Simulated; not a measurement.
CuCl:
```xyz
2
Lattice="0.0000 2.7241 2.7241 2.7241 0.0000 2.7241 2.7241 2.7241 0.0000" Properties=species:S:1:pos:R:3 pbc="T T T"
Cu     0.0000     0.0000     0.0000
Cl     4.0861     4.0861     4.0861
```

Relaxed with HSE06. Special points in fractions of this cell's reciprocal vectors: Γ (0.000, 0.000, 0.000); X (0.500, 0.000, 0.500); U (0.625, 0.250, 0.625); K (0.375, 0.375, 0.750); L (0.500, 0.500, 0.500); W (0.500, 0.250, 0.750).

Task: List the band energies nearest the valence-band maximum at these points for the unnamed program at the HSE06 level (PAW).

Result: In eV from the valence-band maximum; about four levels below and three above (degenerate sets whole), none deeper than 8.9 eV; … stands for higher levels left out; points with the same levels are listed once.

```tsv
k	below	above
Γ	-1.76 -1.76 0.00 0.00 0.00	2.35 …
X	-1.59 -1.53 -1.32 -1.32	5.08 6.41 10.65
U	-1.70 -1.56 -1.25 -1.06	5.97 7.10 9.85
L	-1.69 -1.69 -1.64 -0.63 -0.63	4.81 8.64 …
W	-1.85 -1.57 -1.41 -0.97	6.74 7.35 9.35
```

Space group F-43m (zinc blende). The HSE06 relaxation kept the symmetry of its start. The run is not spin-polarised. The hybrid was solved on a coarse mesh, the path and, where they were found, the r²SCAN edge points; its band edges are the extreme levels among these.

Potentials: the later of the program's two PAW sets.
